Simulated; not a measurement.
An unnamed-code run. Input:

Unnamed-code input:
```yaml
crystal:
  lattice:
    - [0.0, 2.2743563327, 2.2743563327]
    - [2.2743563327, 0.0, 2.2743563327]
    - [2.2743563327, 2.2743563327, 0.0]
  atoms:
    - { symbol: P, position: [0.25, 0.25, 0.25] }
    - { symbol: B, position: [0.0, 0.0, 0.0] }
kpoints:
  mp_grid: { grid: [10, 10, 10] }
basis: { xc_grid: 2 }
hamiltonian:
  xc: pbe
  pseudopotentials: { kind: paw }
scf:
  occupations: { method: gaussian, width: 0.01 }
relax:
  f_tol: 0.01
  max_steps: 60
  cell: { stress_tol: 0.03 }
output: { eigenvalues: true }
```

Output (shortened):

```
Relaxation: its limit of steps is 60 (relax.max_steps)
Pseudopotentials: kind: paw
Pseudopotential: P, paw, valence charge 5
Pseudopotential: B, paw, valence charge 3
Functional definition: PBE
Crystal: 2 atoms, lattice volume = 23.529 Å³
Basis set: ecut = 420 eV, 459 PW (Γ), exchange–correlation on 48×48×48 points (8 copies of the dense FFT grid, shifted against one another)
Bands: 8, of which v1, the nominal top of the filled ones, is band 4 counted from 1 (3 counted from 0)
Symmetry: 24 space group operations
Space group: F-43m (ITA 216), of the structure as read, at distance tolerance 2.9e-5 Å
k-points: 47 of 1000 (time reversal used)
Initial wavefunctions: pseudopotential atomic-orbital guess
Eigensolver: davidson
Functional: x = pbe(κ = 0.804, μ = 0.2195149727645171), c = pbe(β = 0.06672455060314922)
SCF iter   1: F=—  HF=-912.446915 eV  |F-HF|=—  |Δ(HF+E_count)|=         —  Δρ=1.56e-3  dr2=5.23e-4  ethr=1.77e-3  ⟨swp⟩=6.2  Hψ=3532  notcnv=0
all-band conjugate gradients solve this SCF's bands
preconditioner: auto → none
SCF iter   2: F=—  HF=-912.447017 eV  |F-HF|=—  |Δ(HF+E_count)|=   1.02e-4  Δρ=8.75e-4  dr2=1.79e-4  ethr=6.53e-6  ⟨swp⟩=2.3  Hψ=1151  notcnv=0
SCF iter   3: F=—  HF=-912.446981 eV  |F-HF|=—  |Δ(HF+E_count)|=   3.59e-5  Δρ=4.07e-4  dr2=1.85e-5  ethr=2.23e-6  ⟨swp⟩=2.2  Hψ=541  notcnv=0
SCF iter   4: F=—  HF=-912.447003 eV  |F-HF|=—  |Δ(HF+E_count)|=   2.21e-5  Δρ=1.37e-4  dr2=5.56e-6  ethr=2.31e-7  ⟨swp⟩=2.0  Hψ=589  notcnv=0
SCF iter   5: F=—  HF=-912.447002 eV  |F-HF|=—  |Δ(HF+E_count)|=   1.40e-6  Δρ=4.09e-5  dr2=5.00e-7  ethr=6.94e-8  ⟨swp⟩=2.0  Hψ=522  notcnv=0
SCF iter   6: F=-912.447001 eV  HF=-912.447001 eV  |F-HF|=3.10e-8  |Δ(HF+E_count)|=   1.29e-7  Δρ=1.19e-5  dr2=4.29e-8  ethr=1.25e-9  ⟨swp⟩=5.3  Hψ=1875  notcnv=0
SCF 1 converged in 6 iterations: F = -912.447001 eV  dr2 = 4.29e-8
relax step   1: F+E_penalty+E_count = -912.44700142 eV  Δ(F+E_penalty+E_count) = +0.000e0 eV  max|allowed force component| = 3.978e-16 eV/Å  Δτ_max = 0.0000 Å  P = -0.029 GPa  Ω = 23.529 Å³  (6 SCF iters, dr2 threshold 1.00e-7 eV, accepted)
Crystal: 2 atoms, lattice volume = 23.529 Å³
Initial density: handed on by an earlier stage of this run
Initial wavefunctions: pseudopotential atomic-orbital guess (no wavefunctions were taken with the density)
iter 1 solved again at ethr=1.37e-6 eV; its pass at ethr=3.10e-3 eV (dr2=1.10e-4 eV) is discarded
SCF iter   1: F=—  HF=-912.447000 eV  |F-HF|=—  |Δ(HF+E_count)|=         —  Δρ=1.23e-5  dr2=4.70e-8  ethr=1.37e-6  ⟨swp⟩=2.6  Hψ=4610  notcnv=0
preconditioner: auto → none
SCF iter   2: F=—  HF=-912.447001 eV  |F-HF|=—  |Δ(HF+E_count)|=   1.12e-6  Δρ=3.28e-6  dr2=2.06e-9  ethr=5.87e-10  ⟨swp⟩=2.8  Hψ=620  notcnv=0
SCF iter   3: F=—  HF=-912.447001 eV  |F-HF|=—  |Δ(HF+E_count)|=  4.74e-10  Δρ=1.38e-6  dr2=1.81e-10  ethr=2.57e-11  ⟨swp⟩=2.4  Hψ=564  notcnv=0
SCF iter   4: F=-912.447001 eV  HF=-912.447001 eV  |F-HF|=3.75e-12  |Δ(HF+E_count)|=  1.99e-11  Δρ=1.79e-7  dr2=7.16e-12  ethr=1.00e-12  ⟨swp⟩=4.8  Hψ=2110  notcnv=0
SCF 2 converged in 4 iterations: F = -912.447001 eV  dr2 = 7.16e-12
relax step   2: F+E_penalty+E_count = -912.44700144 eV  Δ(F+E_penalty+E_count) = -1.754e-8 eV  max|allowed force component| = 3.516e-16 eV/Å  Δτ_max = 0.0000 Å  P = -0.030 GPa  Ω = 23.529 Å³  stress off target by 3.02e-2 GPa  SCF on the basis re-selected at this cell (its energy is not comparable with the rows above)  (4 SCF iters)
basis re-selected at this cell: Δ(F+E_penalty+E_count) = -1.754e-8 eV, ΔP = -0.001 GPa vs the last step
density extrapolation: transplant  |δρ|_rms = 6.436e-2 e/Å³  SAD shift = 3.779e-5 e/Å³
Crystal: 2 atoms, lattice volume = 23.527 Å³
Initial wavefunctions: those handed on with the density
iter 1 solved again at ethr=1.23e-9 eV; its pass at ethr=3.10e-3 eV (dr2=9.86e-8 eV) is discarded
SCF iter   1: F=—  HF=-912.447003 eV  |F-HF|=—  |Δ(HF+E_count)|=         —  Δρ=1.79e-5  dr2=1.00e-7  ethr=1.23e-9  ⟨swp⟩=1.7  Hψ=3427  notcnv=0
preconditioner: auto → none
SCF iter   2: F=—  HF=-912.447004 eV  |F-HF|=—  |Δ(HF+E_count)|=   3.85e-7  Δρ=4.34e-6  dr2=5.22e-9  ethr=1.23e-9  ⟨swp⟩=2.3  Hψ=544  notcnv=0
SCF iter   3: F=-912.447004 eV  HF=-912.447004 eV  |F-HF|=8.88e-11  |Δ(HF+E_count)|=   1.27e-9  Δρ=1.55e-6  dr2=6.28e-10  ethr=2.85e-11  ⟨swp⟩=4.6  Hψ=1280  notcnv=0
SCF 3 converged in 3 iterations: F = -912.447004 eV  dr2 = 6.28e-10
relax step   3: F+E_penalty+E_count = -912.44700374 eV  Δ(F+E_penalty+E_count) = -2.300e-6 eV  max|allowed force component| = 9.714e-17 eV/Å  Δτ_max = 0.0000 Å  P = -0.013 GPa  Ω = 23.527 Å³  energy of the carried Pulay correction = +1.970e-6 eV  (3 SCF iters, dr2 threshold 2.28e-9 eV, accepted)
Crystal: 2 atoms, lattice volume = 23.527 Å³
iter 1 solved again at ethr=1.32e-6 eV; its pass at ethr=3.10e-3 eV (dr2=1.05e-4 eV) is discarded
SCF iter   1: F=—  HF=-912.447004 eV  |F-HF|=—  |Δ(HF+E_count)|=         —  Δρ=2.41e-6  dr2=1.32e-9  ethr=1.32e-6  ⟨swp⟩=2.6  Hψ=4621  notcnv=0
preconditioner: auto → none
SCF iter   2: F=—  HF=-912.447004 eV  |F-HF|=—  |Δ(HF+E_count)|=   1.44e-7  Δρ=8.60e-7  dr2=1.50e-10  ethr=1.65e-11  ⟨swp⟩=3.5  Hψ=769  notcnv=0
SCF iter   3: F=—  HF=-912.447004 eV  |F-HF|=—  |Δ(HF+E_count)|=  4.21e-12  Δρ=3.53e-7  dr2=1.48e-11  ethr=1.88e-12  ⟨swp⟩=2.2  Hψ=551  notcnv=0
SCF iter   4: F=-912.447004 eV  HF=-912.447004 eV  |F-HF|=2.96e-12  |Δ(HF+E_count)|=  1.17e-11  Δρ=1.59e-7  dr2=4.08e-12  ethr=1.00e-12  ⟨swp⟩=5.7  Hψ=1759  notcnv=0
SCF 4 converged in 4 iterations: F = -912.447004 eV  dr2 = 4.08e-12
relax step   4: F+E_penalty+E_count = -912.44700374 eV  Δ(F+E_penalty+E_count) = -7.037e-11 eV  max|allowed force component| = 6.939e-17 eV/Å  Δτ_max = 0.0000 Å  P = -0.013 GPa  Ω = 23.527 Å³  stress off target by 1.35e-2 GPa  SCF on the basis re-selected at this cell (its energy is not comparable with the rows above)  (4 SCF iters)
basis re-selected at this cell: Δ(F+E_penalty+E_count) = -7.037e-11 eV, ΔP =  0.000 GPa vs the last step
the relaxation is at rest under the 24 symmetry operations that the run kept from its start: a minimum is not shown …
SCF converged after 4 iterations
Stability not checked (too_few_readings)
Free energy (F): -912.447004 eV
Harris-Foulkes:  -912.447004 eV  (|F-HF|=2.96e-12)
Internal energy: -912.447004 eV  (E = F + TS)
E sigma→0 (E₀):  -912.447004 eV
Fermi energy:    9.795714 eV
--- Per-component energies (eV) ---
  E_band       = 21.638172
  E_kinetic    = 121.350382
  E_local      = -68.402641  (includes V_loc(G=0)·N_el)
  E_nonlocal   = 44.981453
  E_hartree    = 17.140375
  E_xc         = -94.742367
  E_vxc        = -100.379404  (∫ρ·V_xc dr)
  E_paw        = -647.945248  (= ΣΔE_a)
  E_vpaw       = -10.192361  (= ΣTr[D̂ρ^β])
  E_aug_tail   = 0.000000  (compensation charges beyond the density's cutoff)
  E_ewald      = -284.828957
  E_smearing   =  0.000000  (= −TS)
  E_closure    = 0.000000  (closes the sum)
  Σ components = -912.447004   (vs F -912.447004, Δ=0.00e0)
  [band-id]    e_kinetic+e_local+e_nonlocal+2·e_hartree+e_vxc+e_vpaw+e_augmentation_tail = 21.638178   (vs E_band 21.638172, Δ=6.77e-6)
--- Forces (eV/Å), atoms counted from 1 ---
  atom   1  P      0.00000000     0.00000000     0.00000000
  atom   2  B      0.00000000     0.00000000     0.00000000
  max |Σ_I F_I| component: 1.43e-16 eV/Å
--- Stress (GPa, compression-positive) ---
       -0.013496       0.000000       0.000000
        0.000000      -0.013496       0.000000
        0.000000       0.000000      -0.013496
  P = ⅓ Tr σ = -0.0135 GPa (-0.135 kbar)
  The stress holds the Pulay correction. Without it, at fixed plane waves, as pw.x and ABINIT print it: P = -0.1434 GPa
  The stress includes an estimate of the error left by incomplete SCF convergence (largest component 0.0000 GPa).
--- Band table (eV; the first three rows and the last of 47) ---
  k-point 0: bands = ["-6.2254", "9.1694", "9.1694", "9.1694", "12.5631", "12.5631", "12.5631", "16.4351"]
  k-point 1: bands = ["-6.0463", "7.8743", "8.8770", "8.8770", "12.9672", "12.9672", "12.9892", "16.9637"]
  k-point 2: bands = ["-5.5162", "5.5440", "8.3215", "8.3215", "13.1715", "13.6814", "13.6814", "18.1564"]
  k-point 46: bands = ["-1.1685", "1.0745", "3.6815", "3.8516", "13.7714", "14.5601", "17.3552", "17.7982"]
  band table: 8 of 8 bands, residual norms ≤ 1.0e-3 eV
--- Relaxed structure (2 steps of the walk, 2 accepted, 2 SCFs on fresh bases) ---
  F+E_penalty+E_count = -912.44700374 eV   max|allowed force component| = 6.939e-17 eV/Å   (the final SCF, on the basis selected at the relaxed cell)
to start a new deck from the relaxed geometry:
  cell:  # Å, volume = 23.5267 Å³
    - [0.0, 2.2742780788196715, 2.2742780788196715]
    - [2.2742780788196715, 0.0, 2.2742780788196715]
    - [2.2742780788196715, 2.2742780788196715, 0.0]
  atoms:
    - { symbol: P, position: [0.25, 0.25, 0.25] }
    - { symbol: B, position: [0.0, 0.0, 0.0] }
```

Cost: very roughly 7 core-seconds on shared cores.

The PBE relaxation kept the symmetry of its start.

Potentials: the later of the program's two PAW sets.

The unnamed code is a plane-wave DFT program.
